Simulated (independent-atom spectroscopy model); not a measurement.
## SrPd₃O₄: microprobe k-ratios

Material: SrPd₃O₄, density 7.907 g/cm³ (from a cell in the Crystallography Open Database). k-ratios are calculated against notional pure-element standards by Monte Carlo with 8000 tracks; absorption is included, secondary fluorescence is not, and H to Be give no line. Absorption of lines under 1 keV comes from tables that are poor there, so their k-ratios are uncertain by tens of per cent; lines near an edge of the matrix are ill-defined too.

Beam 10 keV at normal incidence, take-off angle 40°.

| line | mass share (%) | k-ratio | k / mass fraction | escaping fraction | mean depth (nm) |
| --- | --- | --- | --- | --- | --- |
| Sr Lα | 18.6 | 0.167 | 0.90 | 0.84 | 110 |
| Pd Lα | 67.8 | 0.617 | 0.91 | 0.92 | 99 |
| O Kα | 13.6 | 0.0580 | 0.43 | 0.26 | 120 |

Run: 0.30 s of CPU time on 1 thread of Intel(R) Xeon(R) Processor @ 2.60GHz (shared host), peak memory 0.87 GiB. The time includes the standards where they had not yet been cached.
